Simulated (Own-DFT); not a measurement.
# What a defect does to the pressure of its cell: 4H SiC

Everything here is calculated. The program is Own-DFT (plane waves, in-house, since retired, never reviewed by a person); positions were held fixed, and spin and spin-orbit coupling were off.

Common settings: PBE; PseudoDojo norm-conserving scalar-relativistic files; cutoff 42 hartree; 4 x 4 x 3 k mesh centred on Gamma; Fermi-Dirac smearing of 0.1 eV.

Known weak points (not all hold for every row): some atoms lie very close together; not probed for a lower state with spin; forces on such cells passed a denser k mesh, each cell not checked; stress not checked against mesh or cutoff.

All runs share one cell, with vectors in Å (9.248, 0.000, 0.000); (-4.624, 8.009, 0.000); (0.000, 0.000, 10.068) and a volume of 745.7 Å³. Atoms were moved at random from their sites; u is the rms move along one axis. The defect's site can differ from row to row.

```
                                     cell    formula   u (Å)  P (GPa)
                                no defect    C36Si36  0.0309     3.79
                                no defect    C36Si36  0.0309     3.87
                                no defect    C36Si36  0.0572     5.82
                       one Si on a C site    C35Si37  0.0507    11.71
                       one Si on a C site    C35Si37  0.0513    12.25
                       one Si on a C site    C35Si37  0.0533    12.03
                   two N on a C site each  C34N2Si36  0.0296     2.65
                   two N on a C site each  C34N2Si36  0.0504     3.66
                   two N on a C site each  C34N2Si36  0.0509     4.27
                       one C on a Si site    C37Si35  0.0506     3.05
                       one C on a Si site    C37Si35  0.0507     3.11
                       one C on a Si site    C37Si35  0.0520     3.83
one C on a Si site and one Si on a C site    C36Si36  0.0293     7.64
one C on a Si site and one Si on a C site    C36Si36  0.0295     7.62
one C on a Si site and one Si on a C site    C36Si36  0.0490     8.36
one C on a Si site and one Si on a C site    C36Si36  0.0496        ?
```

## Fit

P = P0 + c u² + a shift for each defect gives P0 = 3.18 GPa, c = 763 ± 107 GPa/Å² and a scatter of 0.28 GPa. The shifts, and each times the cell's volume:

- one Si on a C site: 6.78 ± 0.25 GPa, 31.5 eV
- one C on a Si site and one Si on a C site: 3.65 ± 0.24 GPa, 17.0 eV
- two N on a C site each: -1.18 ± 0.23 GPa, -5.5 eV (-2.7 eV for each of its 2 sites)
- one C on a Si site: -1.83 ± 0.25 GPa, -8.5 eV

A positive shift means that the defect pushes the cell outwards. Shift times volume (160.2 GPa Å³ is 1 eV) depends little on the cell's size, so, taken for each site, it can be compared between cells at like pressure. The atoms around the defects weren't relaxed, which would change these numbers.

## Prediction

Question: what pressure belongs in the blank (one C on a Si site and one Si on a C site, u = 0.0496 Å)?

From the fit: 8.70 ± 0.35 GPa. The hidden result is 8.30 GPa.
